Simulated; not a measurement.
# Property card for two-dimensional Mo2CCl2

Mo2CCl2:
```
CELL_PARAMETERS angstrom
      3.11041     0.00000     0.00000
     -1.55520     2.69369     0.00000
      0.00000     0.00000    38.00000
ATOMIC_POSITIONS crystal
  Cl 0.00000 0.00000 0.42081
  Mo 0.66667 0.33333 0.46962
  C  0.00000 0.00000 0.50000
  Mo 0.33333 0.66667 0.53038
  Cl 0.00000 0.00000 0.57919
```
The layer is periodic in x and y and isolated along z.

Method: plane-wave PAW r²SCAN+D4. Lattice and atoms are relaxed at this level; other levels are named.

**Structure**

```yaml
In-plane lattice: a = 3.110 Å
distance_between_the_outermost_nuclei: 6.02 Å
```

**Electronic structure**

```yaml
electronic_character: metallic
work_function: 4.82 eV
Gap with spin–orbit coupling: none
```

**Phonons**

```yaml
highest_zone_centre_frequency: 72.5 meV
Dynamical stability at Γ: no clearly imaginary mode
```

**Charges**

```yaml
bader_charges: Cl -0.57, Mo +1.28, C -1.42 e
```

Space group P-3m1 (M2XT2 MXene (hcp sites)-type). The layer was typed in or built on a layer type; whether it exists free-standing was not checked. Symmetry was held in the r²SCAN+D4 relaxation. No spin polarisation was allowed. As this level gives no gap, phonon frequencies hold no LO–TO term and depend on the k-mesh and smearing (Fermi–Dirac, 0.1 eV here). Scalar-relativistic: spin–orbit coupling is off unless named, which matters more the heavier the elements.

Potentials: the later of the program's two PAW sets.
